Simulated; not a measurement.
PtS in space group P4_2/mmc (No. 131; Pt on 2c, S on 2e) at seven volumes, PBE (plane waves, PAW), shape and atoms relaxed at each. One row is withheld.

```csv
V (Å³/atom),P (GPa),gap on the k-mesh (eV)
17.343,14.09,0.62
17.915,8.69,0.57
18.487,4.01,0.50
19.059,0.00,0.42
19.630,?,?
20.202,-6.37,0.25
20.774,-8.84,0.17
```

Fit the shown pressures and predict the withheld one.

P = (3/2)B₀(x^(7/2) − x^(5/2))[1 + (3/4)(B′ − 4)(x − 1)] with x = (V₀/V)^(2/3). Least squares on the six rows gives V₀ = 19.061 Å³/atom, B₀ = 123 GPa, B′ = 4.12. At V = 19.630, x = 0.9806 and P = -3.41 GPa. The run itself gave -3.44 GPa.

Do the same for the gap.

A parabola in y = ln(V/V₀) gives E_g = 0.42 + (-2.6)y + (-5)y² eV; at y = 0.0294 that is 0.34 eV. The run gave 0.33 eV.

The cell is a constructed one: a structure type filled with these elements; the Crystallography Open Database files this formula in space group No. 131, but the cells were not matched. Its standing as an ambient phase is unchecked. Symmetry was held in the PBE relaxation; its stability against distortions is not shown here. The run is not spin-polarised. Spin–orbit coupling is left out wherever it is not named.

Potentials: the later of the program's two PAW sets.
